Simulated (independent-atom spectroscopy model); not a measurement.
Simulated: specular X-ray reflectivity by Parratt recursion with Névot-Croce roughness and Henke factors; no beam divergence or background; θ is the grazing angle of incidence, not 2θ. Photon energy 6930.3 eV (λ = 1.7890 Å).

Q: A film of Be lies on SrTiO₃ (density 5.12 g/cm³, roughness 0.89 nm). What thickness, density and surface roughness give this curve?

(θ (°), log₁₀ R): (0.100, 0.00), (0.150, 0.00), (0.200, -0.01), (0.250, -0.02), (0.300, -0.08), (0.350, -0.24), (0.400, -0.91), (0.450, -1.24), (0.500, -1.52), (0.550, -1.84), (0.600, -2.26), (0.650, -2.79), (0.700, -3.24), (0.750, -3.11), (0.800, -2.93), (0.850, -2.89), (0.900, -2.96), (0.950, -3.14), (1.000, -3.44), (1.050, -3.93), (1.100, -4.86), (1.150, -4.82), (1.200, -4.21), (1.250, -3.99), (1.300, -3.95), (1.350, -4.03), (1.400, -4.22), (1.450, -4.56), (1.500, -5.13), (1.550, -5.90), (1.600, -5.33), (1.650, -4.95), (1.700, -4.81), (1.750, -4.80), (1.800, -4.90), (1.850, -5.09), (1.900, -5.36), (1.950, -5.64), (2.000, -5.74), (2.050, -5.63)

A: The curve was made with thickness 11.7 nm, density 1.64 g/cm³ and roughness 0.32 nm. In a fit the fringe spacing fixes the thickness, the fringe contrast the density (the film is lighter than the substrate, whose critical angle can dominate), and the decay at high angle the roughness. Three successive clear minima on this grid, from 1.1° to 2°, give λ/(2Δsin θ) ≈ 11 nm without a refraction correction.
